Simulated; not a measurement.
KNbO$_{3}$:
```
KNbO3
1.0
    3.96948     0.00000     0.00000
    0.00000     3.96948     0.00000
    0.00000     0.00000     4.06650
Nb K O
1 1 3
Direct
  0.50000   0.50000   0.44848
  0.00000   0.00000   0.93363
  0.50000   0.50000   0.90582
  0.50000   0.00000   0.40903
  0.00000   0.50000   0.40903
```

PBEsol (plane waves, PAW) gives a gap of 1.57 eV without spin–orbit coupling, maximum at A, minimum at Γ.

Task: What happens when spin–orbit coupling is switched on?

Result: The gap falls by 0.01 eV, to 1.56 eV; maximum at A, minimum at Γ.

Task: Give the electron effective mass with spin–orbit coupling.

Result: 0.27, 0.27, 8.0 mₑ (principal values).

Task: Give the hole effective mass with spin–orbit coupling.

Result: 1.00, 1.00, 26 mₑ (principal values).

Space group P4mm. This is a known high-temperature phase of the composition, computed here at zero pressure and temperature. Symmetry was held in the PBEsol relaxation; whether a distortion lowers the energy is not shown. No spin polarisation was allowed.

Potentials: the later of the program's two PAW sets.
